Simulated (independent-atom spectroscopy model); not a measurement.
**Simulated characterisation of Na₃BP₂**

Density 1.687 g/cm³ (from a DFT-relaxed cell); formula mass 142 g/mol; mass fractions Na 48.7 %, B 7.6 %, P 43.7 %.

**Core-loss edges.** Calculated core-loss signals from Born partial cross sections, each subshell integrated from its own tabulated edge; fine structure, white lines and giant resonances are missing. The tabulated P 2p energy lies about 5 eV above that of elemental phosphorus, near the values of phosphates. Listed are K, p, d and f edges from 35 to 3200 eV; where a pair is split by more than 0.35 of the window only the lower edge is given, and overlap of windows is ignored.

Conditions: 300 keV beam, collection semi-angle 50 mrad, window 50 eV.

| edge (eV) | assignment | relative intensity | cross section (b) |
| --- | --- | --- | --- |
| 135 | P L2,3 | 100.0 | 37400 |
| 188 | B K | 9.9 | 7410 |
| 1071 | Na K | 0.93 | 233 |
| 2146 | P K | 0.13 | 47.9 |

**Electron mean free paths.** Computed with TPP-2M (inelastic) and free-atom Dirac partial waves (elastic, transport); the effective attenuation length for overlayers is L = λ(1 − 0.738 ω) with albedo ω = λ/(λ + λ_tr). The TPP-2M gap parameter is set to 0, which shortens the paths if the solid is an insulator. Both formulas are extrapolated above 2 keV.

TPP-2M valence count per formula unit: 16; free-electron plasmon energy 12.6 eV.

| energy (eV) | inelastic λ (nm) | elastic (nm) | transport (nm) | albedo | attenuation length (nm) |
| --- | --- | --- | --- | --- | --- |
| 200 | 0.823 | 0.828 | 2.56 | 0.243 | 0.675 |
| 300 | 1.08 | 1.07 | 4.21 | 0.204 | 0.918 |
| 500 | 1.57 | 1.49 | 8.37 | 0.158 | 1.38 |
| 1200 | 3.09 | 2.76 | 30.4 | 0.092 | 2.88 |
| 2000 | 4.67 | 4.07 | 67.8 | 0.064 | 4.45 |
| 2110 | 4.88 | 4.25 | 74.0 | 0.062 | 4.66 |
| 4700 | 9.53 | 8.23 | 281 | 0.033 | 9.30 |
| 8000 | 15.0 | 13.1 | 707 | 0.021 | 14.8 |

**Electron-excited X-ray lines.** Calculated thin-foil intensities (RBEB ionisation, xraylib yields and rates) for an ideal detector. Only a fixed set of main lines is modelled (Kα, Kβ; from Sc Lℓ, Lη, Lα, Lβ1-4,6,15, Lγ1-3; from Gd Mα and Mβ, which are rough), and Siegbahn partners within 80 eV are merged at their weighted mean. Lines under 0.5 % are left out.

Conditions: 200 keV beam, spectrum up to 20 keV.

```tsv
energy (keV)	assignment	relative intensity
0.183	B Kα1,2	14.2
1.041	Na Kα1,2	100.0
2.010	P Kα1,2	84.5
2.136	P Kβ1,3	3.8
```

**X-ray fluorescence.** Simulated primary fluorescence of a thick homogeneous sample (Sherman equation, xraylib cascade cross sections); no secondary enhancement or detector response. Only a fixed set of main lines is modelled (Kα, Kβ; from Sc Lℓ, Lη, Lα, Lβ1-4,6,15, Lγ1-3; from Gd Mα and Mβ, which are rough), and Siegbahn partners within 80 eV are merged at their weighted mean. Lines under 1 keV or 0.3 % are left out.

Conditions: 15 keV photons, incidence 90°, take-off 30° from the surface.

| energy (keV) | assignment | relative intensity | depth (μm) |
| --- | --- | --- | --- |
| 1.041 | Na Kα1,2 | 11.1 | 2.6 |
| 2.010 | P Kα1,2 | 100.0 | 3.4 |
| 2.136 | P Kβ1,3 | 5.2 | 4.0 |

The depth is the 1/e sampling depth of each line in this geometry.
